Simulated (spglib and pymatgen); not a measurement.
**GeS in Pnma**

Space group Pnma (No. 62); a = 10.781 Å, b = 3.603 Å, c = 4.523 Å, α = 90.00°, β = 90.00°, γ = 90.00°

```tsv
atom	site	symmetry	x	y	z
Ge	4c	.m.	0.3722	0.2500	0.1331
S	4c	.m.	0.1548	0.2500	0.9852
```

**Question.** What layers does a cut along (010) meet, and what is the surface unit cell?

**Answer.** Surface mesh 4.523 Å × 10.781 Å, angle 90.0°, area 48.76 Å². The stacking repeats (up to a lateral shift) every 3.603 Å. Layers (atoms within 0.1 Å grouped), per mesh:

| layer | height (Å) | atoms | gap to next (Å) |
|---|---|---|---|
| 1 | 0.00 | Ge2 S2 | 1.80 |
| 2 | 1.80 | Ge2 S2 | 1.80 |

The structure is the DFT-relaxed one (GGA, GGA+U or r2SCAN) of Materials Project entry mp-2242. By spglib and pymatgen, symprec 0.01 Å.
